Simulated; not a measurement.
Gaps differ from one level of theory to the next, and quantities that depend exponentially on the gap inherit the difference many times over.

Si is included as a familiar case. T = 500 K, k_BT = 0.04309 eV. HSE06 is the comparison here, not the truth.

Levels of theory: the r²SCAN gap: r²SCAN, on the r²SCAN cell; the HSE06 gap: HSE06, on the r²SCAN cell. The D4 dispersion term is added in values of the rows CaHBr (P4/nmm, tP6).

Runs started from generated or typed cells of the structure named: Si. Whether these are the forms stable at ambient conditions was not checked: CaHBr (P4/nmm, tP6); Ba2CaMoO6 (Fm-3m, cF40); Li2O2 (P6₃/mmc, hP8). No claim is made that these are known or stable phases: LiNbO3 (R-3, hR10); GaAlN2 (P3m1, hP4). Over 15 meV/atom above the lowest phase of their formula at hand: LiNbO3 (R-3, hR10) (31 meV/atom, r²SCAN). Spin–orbit coupling is left out unless named; it moves the gap of LiNbO3 (R-3, hR10), GaAlN2 (P3m1, hP4), CaHBr (P4/nmm, tP6), Ba2CaMoO6 (Fm-3m, cF40) by under 0.05 eV.

| crystal | r²SCAN gap (eV) | HSE06 gap (eV) |
|---|---|---|
| Si (diamond type), reference | 0.77 | 1.14 |
| LiNbO3 (R-3, hR10) | 4.42 | 5.50 |
| GaAlN2 (P3m1, hP4) | 3.39 | 4.21 |
| CaHBr (P4/nmm, tP6) | 4.55 | 5.30 |
| Ba2CaMoO6 (Fm-3m, cF40) | 2.50 | 3.46 |
| Li2O2 (P6₃/mmc, hP8) | 2.83 | 4.44 |

The figures follow from the printed values by these rules: opening = HSE06 − r²SCAN; ratio = HSE06/r²SCAN; n_i ∝ exp(−E_g/2k_BT), so decades = opening/(2k_BT ln 10); edge shift = 1239.8 nm × (1/first gap − 1/last gap).

**Question.** Compute gap opening, ratio, change in n_i and edge shift for CaHBr (P4/nmm, tP6), showing the steps.

**Answer.** 
gap opening: 5.30 − 4.55 = 0.750 eV; ratio: 5.30/4.55 = 1.16; change in n_i: 0.750/(2 × 0.04309 × 2.3026) = 3.8 decades; edge shift: 1239.8/4.55 − 1239.8/5.30 = 38.6 nm.

**Question.** Which order results for gap opening (highest first)?

**Answer.** The same steps for every row:

```csv
crystal,opening (eV),ratio,change in n_i (decades),edge shift (nm)
"Si (diamond type), reference",0.370,1.48,1.9,523
"LiNbO3 (R-3, hR10)",1.080,1.24,5.4,55.1
"GaAlN2 (P3m1, hP4)",0.820,1.24,4.1,71.2
"CaHBr (P4/nmm, tP6)",0.750,1.16,3.8,38.6
"Ba2CaMoO6 (Fm-3m, cF40)",0.960,1.38,4.8,138
"Li2O2 (P6₃/mmc, hP8)",1.610,1.57,8.1,159
```

Ranking by gap opening, highest first: Li2O2 (P6₃/mmc, hP8) (1.610 ± 0.099), LiNbO3 (R-3, hR10) (1.080 ± 0.099) ≈ Ba2CaMoO6 (Fm-3m, cF40) (0.960 ± 0.099) ≈ GaAlN2 (P3m1, hP4) (0.820 ± 0.099) ≈ CaHBr (P4/nmm, tP6) (0.750 ± 0.099), Si (0.370 ± 0.099). The ± follows from allowances picked for this note (r²SCAN gap 0.07 eV, HSE06 gap 0.07 eV), carried to first order and added in quadrature; ≈ joins neighbours closer than their two ± added in quadrature. At the edge of that rule, so that a last digit could turn the call: GaAlN2 (P3m1, hP4) and Ba2CaMoO6 (Fm-3m, cF40).

**Question.** How does gap opening vary with the r²SCAN gap across these crystals?

**Answer.** The usual expectation is that gap opening rises with the r²SCAN gap (non-local exchange lowers localised filled states most, and wide-gap crystals have compact anion p or cation d states at the valence top). These rows show no such trend (rank correlation 0.14 over 6 rows); without CaHBr (P4/nmm, tP6) it is 0.50.

All gaps of a row belong to one cell; the dearer levels use coarser meshes. Where several phases of a formula are at hand, those over 0.1 eV/atom above the lowest were not drawn (by r²SCAN where it compared them, else by the largest value; a layered or molecular lowest phase counts only with a dispersion term); other phases could lie lower still. Crystals of Pb, Bi, Tl or Hg, those whose gap spin–orbit coupling moves by over 0.3 eV, and those of Te, I or Sb with no such test at hand were not drawn. Rows are perfect crystals in the structures named, stable or not; films, defects and interfaces will differ. The rows are a sample and no shortlist: familiar crystals first, some related and some not, whatever their agreement with measurement; tables with many equal figures were not kept. Limits of the draw: first gap over 0.2 eV; no magnets, V to Ni, Ru, Rh, Os or Ir; no unfamiliar magnets, and cubic perovskites only if shown or known to be stable. As a rule kept out of such tables: 4f compounds, open-shell compounds run without a Hubbard term, cells found unstable in the tests at hand, cells close to a higher symmetry, and runs set to a pressure or over 12 % in volume from the crystal's fullest run.
